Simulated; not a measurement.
The relaxed structure here is a generated cell of SiNi: the first start was made by placing the elements on the sites of a structure type, and the end was not matched to a known phase here, so it may be hypothetical. Known forms of SiNi include space group No. 62.

The end point of a relaxation of SiNi. The numbers are results of PBEsol (plane waves to 420 eV, PAW, scalar-relativistic), not measurements.

```
CELL_PARAMETERS angstrom
      1.32199     0.76325     3.68389
     -1.32199     0.76325     3.68389
      0.00000    -1.52651     3.68389
ATOMIC_POSITIONS crystal
  Ni 0.00000 0.00000 0.00000
  Si 0.50000 0.50000 0.50000
```

Q: Find the space group and the Wyckoff positions (tolerance 0.01 Å).

A: Space group R-3m, hexagonal axes (No. 166); a = 2.6440 Å, b = 2.6440 Å, c = 11.0517 Å, α = 90.00°, β = 90.00°, γ = 120.00°

```csv
atom,site,symmetry,x,y,z
Ni,3a,-3m,0.0000,0.0000,0.0000
Si,3b,-3m,0.0000,0.0000,0.5000
```

This is the AFLOW prototype AB_hR2_166_a_b (L1_1, as in CuPt).

Q: Give the shortest distances between elements (the closest pairs, up to four, under 3.6 Å).

A: Ni–Si 2.39 Å; Ni–Ni 2.64 Å; Si–Si 2.64 Å.

```yaml
volume_per_atom: 11.15 Å³
band_gap: zero (metallic)
Density of states at the Fermi level: about 0.40 states/eV/atom (0.05 eV Fermi–Dirac broadening, 21×21×21 k-mesh)
```

No spin polarisation in the result. A magnetic state may lie lower.

It was reached from a disturbed copy of a Fm-3m (No. 225) cell (rock salt type), against which it lies -0.40 eV/atom.
